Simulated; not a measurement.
Each is relaxed and computed with PBEsol in a plane-wave PAW code. Which is the only metal?
(A) Si3N4, Fd-3m (Si on 16c, Si on 8b, N on 32e)
(B) SiRh, CsCl type
(C) FeSi2, Cmce (Fe on 8f, Fe on 8d, Si on 16g, Si on 16g)
(D) SiC, P6_222 (Si on 3d, C on 3c)

B, SiRh, CsCl type. SiRh: metal; SiC: gap 0.77 eV (indirect); Si3N4: gap 3.29 eV (indirect); FeSi2: gap 0.74 eV (indirect). Typed or built starts, not in the databases checked: SiC, P6_222 (Si on 3d, C on 3c). Not the usual ambient phase: Si3N4, Fd-3m (the high-pressure spinel); SiC, P6_222 (Si on 3d, C on 3c). Standing as an ambient phase not checked: SiRh, CsCl type; FeSi2, Cmce (Fe on 8f, Fe on 8d, Si on 16g, Si on 16g). Unstable at this level: SiRh, CsCl type. All cells were relaxed under the symmetry of their starts (and spin orders); stability against distortions was not tested throughout. Rows with no word on spin ran without spin polarisation. Spin–orbit coupling is left out wherever it is not named.

Potentials: the later of the program's two PAW sets.
